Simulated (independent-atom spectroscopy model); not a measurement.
Simulated survey. Each area is atoms × Dirac-Hartree-Slater cross section × dipole angular factor (unpolarised light) × TPP-2M mean free path, with flat transmission and tabulated elemental binding energies, so there are no chemical shifts. The TPP-2M gap parameter is set to 0, which shortens the paths if the solid is an insulator. Listed are full shells bound by more than 14 eV, with kinetic energy above 150 eV and area above 1 % of the strongest (a doublet is listed only if both partners pass the cuts on binding and kinetic energy, and then whole if its stronger partner passes 1 %); Auger lines and the 2s levels of N, O and F are left out, and shallow levels are bands in real solids. Conditions: photon energy 1253.6 eV, 54.7° between source and analyser; density 10.925 g/cm³.

Task: Every element of the compound shows at least one peak. Which elements are present, and in what ratio?

```csv
binding energy (eV),relative intensity
21.1,2.6
50.9,13.7
55.7,7.0
87.1,6.3
120.5,29.9
224.6,10.4
243.3,4.8
319.2,3.9
335.2,100.0
340.5,68.5
532.3,57.5
559.9,27.5
671.6,17.9
980.4,52.7
1003.3,34.5
```

In this model the signal per atom, relative to the largest, is 1.00 for the peak at 980.4, 0.632 for the peak at 335.2.

Result: NdPd₃. Assignments: 21.1 Nd 5p, 50.9 Pd 4p3/2, 55.7 Pd 4p1/2, 87.1 Pd 4s, 120.5 Nd 4d, 224.6 Nd 4p3/2, 243.3 Nd 4p1/2, 319.2 Nd 4s, 335.2 Pd 3d5/2, 340.5 Pd 3d3/2, 532.3 Pd 3p3/2, 559.9 Pd 3p1/2, 671.6 Pd 3s, 980.4 Nd 3d5/2, 1003.3 Nd 3d3/2. Intensity over signal per atom gives Nd 52.7/1.00 ≈ 53, Pd 100.0/0.632 ≈ 160, in the ratio 1 : 3.
